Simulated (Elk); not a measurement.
## SrMg: density and ELF between two neighbours

```
Sr Mg
1.0
     2.04181    1.17884    5.52242
    -2.04181    1.17884    5.52242
     0.00000   -2.35768    5.52242
Sr Mg
1 1
Cartesian
  0.0000 0.0000 8.2836
  0.0000 0.0000 0.0000
```

Atoms are numbered in the order listed.

Conventional cell: a = 4.084 Å, b = 4.084 Å, c = 16.567 Å, α = 90.00°, β = 90.00°, γ = 120.00°. Sr (atom 1) has 6 Mg at 3.63 Å and 6 Sr at 4.08 Å as nearest neighbours. Mg (atom 2) has 6 Sr at 3.63 Å and 6 Mg at 4.08 Å as nearest neighbours.

The cell is the one relaxed in the Materials Project (mp-1094318), not relaxed further here; entries there can be hypothetical.

All numbers below come from Elk 11.2.3 with local patches, DFT, PBE, all-electron APW+lo, Dirac cores, scalar-relativistic bands.

Numerical set-up: a Γ-centred 8×8×8 k mesh, Fermi–Dirac smearing of 0.0544 eV, R·Kmax = 8 on the mean sphere radius, lmax = 10, no spin polarisation; local orbitals for empty d or f shells were added to the species files; no run of a second program bears this one out, and levels, gaps and moments can depend on Elk's basis and start.

The line runs from the nucleus of Mg2 to its nearest neighbour, Sr1 or a periodic image of it, 3.631 Å away.

Sphere radii: Sr 2.60, Mg 2.20 bohr.

The ELF can kink where the line crosses a sphere's surface.

Rows next to the minimum are withheld:

| x (Å) | density (e/Å³) | ELF |
| --- | --- | --- |
| 0.123 | 73.9 | 0.19 |
| 0.308 | 16.9 | 0.86 |
| 0.492 | 3.25 | 0.77 |
| 0.677 | 0.637 | 0.28 |
| 0.862 | 0.189 | 0.05 |
| 1.046 | 0.11 | 0.10 |
| 1.231 | 0.0916 | 0.41 |
| 2.338 | 0.148 | 0.17 |
| 2.523 | 0.334 | 0.50 |
| 2.708 | 0.823 | 0.78 |
| 2.892 | 1.9 | 0.80 |
| 3.077 | 3.83 | 0.35 |
| 3.262 | 18.2 | 0.43 |
| 3.446 | 176 | 0.62 |

Question: What are the place and value of the density minimum between the two nuclei?

Answer: 0.066 e/Å³, about 1.85 Å from Mg2, where the ELF is 0.24.

Run time: the Elk run behind this (2 atoms in its input) took 65 s (wall time) on one thread of Arm Neoverse V1. The command was `OMP_NUM_THREADS=1 elk`. The host was shared with other jobs.
